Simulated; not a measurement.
Given:

GaSe:
```yaml
crystal:
  lattice:
    - [1.85732, 1.07232, 7.81687]
    - [-1.85732, 1.07232, 7.81687]
    - [0.00000, -2.14465, 7.81687]
  atoms:
    - { symbol: Ga, position: [0.05144, 0.05144, 0.05144] }
    - { symbol: Ga, position: [0.94893, 0.94893, 0.94893] }
    - { symbol: Se, position: [0.76755, 0.76755, 0.76755] }
    - { symbol: Se, position: [0.56606, 0.56606, 0.56606] }
```

This is the LDA-relaxed structure.

Problem. All from LDA (plane waves, PAW), unless another level is named. Predict the formation energy from the elements (no fitted shifts).

Solution. -0.55 eV/atom.

Problem. And the electron effective mass?

Solution. 0.083, 0.11, 0.11 mₑ (principal values).

Problem. And the band gap?

Solution. 0.78 eV (direct).

Problem. Next, the valence-band maximum?

Solution. at T.

Problem. Predict the weight of the conduction-edge state by species (Voronoi cells).

Solution. Se 54 %, Ga 46 %.

Space group R3m. The first step of the workflow began from a Materials Project structure, measured or hypothetical; the Crystallography Open Database copy checked does not list it. It is not the phase usual at ambient conditions (space group No. 194). Symmetry was held in the LDA relaxation; whether a distortion lowers the energy is not shown. A crystal of weakly bound layers computed without a dispersion correction: the cell and the soft elastic constants depend strongly on that. The references are the lowest solids computed at this level, not always the standard phases. Scalar-relativistic: spin–orbit coupling is off unless named, which matters more the heavier the elements.

Potentials: the later of the program's two PAW sets.
